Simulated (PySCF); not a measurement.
A molecule has these computed properties:

mean static polarisability (PBE/def2-TZVP, PySCF; gas phase, geometry PBE-D3(BJ)/def2-SVP): 46.6 bohr³
dipole moment (PBE0/def2-TZVP, PySCF; gas phase, geometry PBE-D3(BJ)/def2-SVP): 2.02 D
orbital gap (PBE0/def2-TZVP, PySCF; gas phase, geometry PBE-D3(BJ)/def2-SVP): 7.59 eV
highest occupied level (PBE0/def2-TZVP, PySCF; gas phase, geometry PBE-D3(BJ)/def2-SVP): -8.37 eV
orbital gap (PBE/def2-TZVP, PySCF; gas phase, geometry PBE-D3(BJ)/def2-SVP): 5.39 eV
dipole moment (PBE/def2-TZVP, PySCF; gas phase, geometry PBE-D3(BJ)/def2-SVP): 1.88 D
highest occupied level (PBE/def2-TZVP, PySCF; gas phase, geometry PBE-D3(BJ)/def2-SVP): -7.21 eV
mean static polarisability (PBE0/def2-TZVP, PySCF; gas phase, geometry PBE-D3(BJ)/def2-SVP): 45.1 bohr³

Q: Which substance is it?
(A) C3H2F2O (SMILES FC1=C(F)OC1)
(B) C2H3BF2O (SMILES CC(=O)B(F)F)
(C) CH3Cl2NSi2 (SMILES Cl[Si]1(Cl)N=C[SiH2]1)
(D) C4H4F2 (SMILES F[C@@H]1C=C[C@H]1F)

A: D, C4H4F2 (SMILES F[C@@H]1C=C[C@H]1F). The others differ: CH3Cl2NSi2 (SMILES Cl[Si]1(Cl)N=C[SiH2]1) has mean static polarisability 95.5 bohr³ (PBE/def2-TZVP, PySCF; gas phase, geometry B3LYP-D3(BJ)/def2-SVP) and orbital gap 3.21 eV (PBE/def2-TZVP, PySCF; gas phase, geometry B3LYP-D3(BJ)/def2-SVP); C3H2F2O (SMILES FC1=C(F)OC1) has highest occupied level -5.33 eV (PBE/def2-TZVP, PySCF; gas phase, geometry B3LYP-D3(BJ)/def2-SVP) and dipole moment 1.53 D (PBE/def2-TZVP, PySCF; gas phase, geometry B3LYP-D3(BJ)/def2-SVP); C2H3BF2O (SMILES CC(=O)B(F)F) has orbital gap 2.53 eV (PBE/def2-TZVP, PySCF; gas phase, geometry ωB97X-D3(BJ)/def2-SVP) and highest occupied level -5.91 eV (PBE/def2-TZVP, PySCF; gas phase, geometry ωB97X-D3(BJ)/def2-SVP).
